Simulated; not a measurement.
## AlAu₂ and its competing phases

These are results of DFT PBE, scalar-relativistic, plane waves, PAW, not measurements. All cells share a 420 eV cutoff and Γ-centred k meshes spaced at most about 0.3 Å⁻¹ (about 0.25 or finer for metals, 2π included). No spin polarisation.

The zero of energy is the elements' standard structures at the same level; no fitted shifts are applied.

All energies are static (0 K, no zero-point motion). These runs have no spin–orbit coupling, which can matter for Au.

The competitors are the elements and 5 reference phases of this chemical system (from databases or known types: Al2Au, Al3Au8, AlAu, AlAu2, AlAu4), relaxed at the same level; other known phases may be missing.

The candidate was reached from: random sheet. Only a and b repeat, and vacuum parts the sheet from its images along c.

```yaml
crystal:
  periodic: [true, true, false]
  lattice:
    - [2.94564, 0.00000, 0.00000]
    - [0.00000, 2.94564, 0.00000]
    - [0.00000, 0.00000, 30.72796]
  atoms:
    - { symbol: Al, position: [0.50000, 0.50000, 0.27662] }
    - { symbol: Au, position: [0.00000, 0.00000, 0.33138] }
    - { symbol: Au, position: [0.00000, 0.00000, 0.22187] }
```

Q: Is it stable, and against what?

A: Not the lowest form: another structure of the same formula lies lower. Its formation energy is -0.054 eV/atom. The lowest competing phase at this composition is this:

```csv
phase,space group,source,share of atoms,ΔE_f (eV/atom)
AlAu2,Pnma (No. 62),Materials Project,1.0000,-0.330
```

The candidate lies 0.28 eV/atom above this phase. The rivals are bulk phases, so the margin includes the cost of making a free sheet.
